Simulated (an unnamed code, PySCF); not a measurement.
**Data sheet of HBr3Si (SMILES Br[SiH](Br)Br)**

| quantity | value | level | conditions |
|---|---|---|---|
| dipole moment | 0.77 D | M06-2X/def2-TZVP, PySCF | [1] |
| dipole moment | 0.58 D | PBE/def2-TZVP, PySCF | [1] |
| highest occupied level | -9.76 eV | M06-2X/def2-TZVP, PySCF | [1] |
| highest occupied level | -7.29 eV | PBE/def2-TZVP, PySCF | [1] |
| mean static polarisability | 80.7 bohr³ | M06-2X/def2-TZVP, PySCF | [1] |
| mean static polarisability | 84.0 bohr³ | PBE/def2-TZVP, PySCF | [1] |
| orbital gap | 9.59 eV | M06-2X/def2-TZVP, PySCF | [1] |
| orbital gap | 5.39 eV | PBE/def2-TZVP, PySCF | [1] |
| atomisation energy De | 328.6 kcal/mol | CCSD(T)/CBS(def2-TZVPPD,def2-QZVPPD), the unnamed code | [2] |

[1] gas phase, geometry ωB97X-D3(BJ)/def2-SVP. [2] geometry B3LYP-D3(BJ)/def2-TZVP (unnamed code). Frozen core, no spin-orbit coupling.

Read each number with its level of theory.
